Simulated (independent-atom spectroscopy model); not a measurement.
## X-ray reflectivity of SrTiO₃ / Si

Model calculation of the specular X-ray reflectivity by Parratt recursion with Névot-Croce roughness and Henke factors; no beam divergence or background; θ is the grazing angle of incidence, not 2θ. Photon energy 8047.8 eV; layers from the top.

```tsv
layer	density (g/cm³)	thickness (nm)	roughness of its top (nm)
SrTiO₃	4.51	4.28	0.64
Si	2.33	substrate	0.7
```

| θ (°) | log₁₀ R |
| --- | --- |
| 0.1 | -0.02 |
| 0.15 | -0.03 |
| 0.2 | -0.05 |
| 0.25 | -0.55 |
| 0.3 | -0.89 |
| 0.35 | -1.14 |
| 0.4 | -1.35 |
| 0.45 | -1.55 |
| 0.5 | -1.74 |
| 0.55 | -1.93 |
| 0.6 | -2.12 |
| 0.65 | -2.31 |
| 0.7 | -2.52 |
| 0.75 | -2.73 |
| 0.8 | -2.96 |
| 0.85 | -3.20 |
| 0.9 | -3.45 |
| 0.95 | -3.72 |
| 1 | -3.98 |
| 1.05 | -4.19 |
| 1.1 | -4.31 |
| 1.15 | -4.35 |
| 1.2 | -4.34 |
| 1.25 | -4.34 |
| 1.3 | -4.34 |
| 1.35 | -4.37 |
| 1.4 | -4.41 |
| 1.45 | -4.48 |
| 1.5 | -4.56 |
| 1.55 | -4.66 |
| 1.6 | -4.77 |
| 1.65 | -4.90 |
| 1.7 | -5.05 |
| 1.75 | -5.21 |
| 1.8 | -5.39 |
| 1.85 | -5.58 |
| 1.9 | -5.79 |
| 1.95 | -6.00 |
| 2 | -6.20 |
| 2.05 | -6.37 |
| 2.1 | -6.49 |
| 2.15 | -6.57 |
| 2.2 | -6.61 |
| 2.25 | -6.65 |
| 2.3 | -6.69 |
| 2.35 | -6.74 |
| 2.4 | -6.80 |
| 2.45 | -6.88 |
| 2.5 | -6.97 |
| 2.55 | -7.08 |
| 2.6 | -7.20 |
| 2.65 | -7.34 |
| 2.7 | -7.49 |
| 2.75 | -7.66 |
| 2.8 | -7.83 |
| 2.85 | -8.02 |
| 2.9 | -8.21 |
| 2.95 | -8.41 |
| 3 | -8.60 |
| 3.05 | -8.77 |

The reflectivity stays below one half from 0.25° on. Away from its ends the grid shows no minima deeper than 0.02 in log₁₀ R, and log₁₀ R is -8.8 at 3.05°.
